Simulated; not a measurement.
The relaxed structure here is a generated cell of Si: the first start was made by placing the elements on the sites of a structure type, and the end was not matched to a known phase here, so it may be hypothetical. Known forms of Si include space group No. 227.

A relaxed structure of Si. All values below come from PBEsol (plane waves to 420 eV, PAW, scalar-relativistic).

```cif
data_Si4
_chemical_formula_sum 'Si4'
_space_group_name_H-M_alt 'P 1'
_space_group_IT_number 1
_cell_length_a 3.82472
_cell_length_b 3.82472
_cell_length_c 6.32439
_cell_angle_alpha 90.000
_cell_angle_beta 90.000
_cell_angle_gamma 120.000
loop_
_space_group_symop_operation_xyz
  'x, y, z'
loop_
_atom_site_label
_atom_site_type_symbol
_atom_site_fract_x
_atom_site_fract_y
_atom_site_fract_z
_atom_site_occupancy
Si1 Si 0.33333 0.66667 0.06302 1
Si2 Si 0.66667 0.33333 0.56302 1
Si3 Si 0.66667 0.33333 0.93698 1
Si4 Si 0.33333 0.66667 0.43698 1
```

Problem. Determine the symmetry and give the standard cell with its independent sites.

Solution. Space group P6₃/mmc (No. 194); a = 3.825 Å, b = 3.825 Å, c = 6.324 Å, α = 90.00°, β = 90.00°, γ = 120.00°

```json
[
 {"atom": "Si", "site": "4f", "symmetry": "3m.", "x": "0.3333", "y": "0.6667", "z": "0.0630"}
]
```

This is the AFLOW prototype A_hP4_194_f (as in C).

Problem. Give the shortest distances between elements (the closest pairs, up to four, under 3.6 Å).

Solution. Si–Si 2.35 Å.

```json
{
 "volume_per_atom": "20.03 Å³",
 "band_gap": "0.30 eV, indirect (valence top at Γ, conduction bottom at k = (0, -0.5, 0)) (no spin-orbit coupling)",
 "smallest_direct_gap": "0.97 eV at Γ"
}
```

No spin polarisation in the result.

The run could not lose the symmetry of its start, so the end can be a saddle point.
